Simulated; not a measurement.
AgW:
Space group P4/mmm (No. 123); a = b = 2.660 Å, c = 4.482 Å, α = β = γ = 90.00°

```csv
atom,site,symmetry,x,y,z
Ag,1a,4/mmm,0.0000,0.0000,0.0000
W,1d,4/mmm,0.5000,0.5000,0.5000
```

Relaxed at zero pressure with PBEsol (plane waves, PAW).

Problem. The volume is raised by 3 % and shape and atoms relax at that volume. What pressure results, and how do the axes share the change?

Solution. -5.9 GPa; a 0.7 %, b 0.7 %, c 1.5 %; the energy rises by 9 meV/atom.

Problem. Give the new structure.

Solution. 
Space group P4/mmm (No. 123); a = 2.6801 Å, b = 2.6801 Å, c = 4.5481 Å, α = 90.00°, β = 90.00°, γ = 90.00°

```tsv
atom	site	symmetry	x	y	z
Ag	1a	4/mmm	0.0000	0.0000	0.0000
W	1d	4/mmm	0.5000	0.5000	0.5000
```

The phase is kept; no other phase was compared at this pressure.

The start of the workflow was typed in or built on a structure type; neither database checked (COD, Materials Project) lists it. Whether it is the stable phase at ambient conditions was not checked. The PBEsol relaxation kept the symmetry of its start. At this level the phase is mechanically unstable. The run is not spin-polarised. Its formation energy is positive at this level, so the cell may be metastable or incomplete. Axis ratios of metals converge slowly with the k-mesh, so a and c are less sure than the volume. Spin–orbit coupling is left out wherever it is not named.

Potentials: the earlier of the program's two PAW sets. The files were generated under PBE; for other functionals the program regenerates the frozen cores, and for LDA and PBEsol the local potential too.
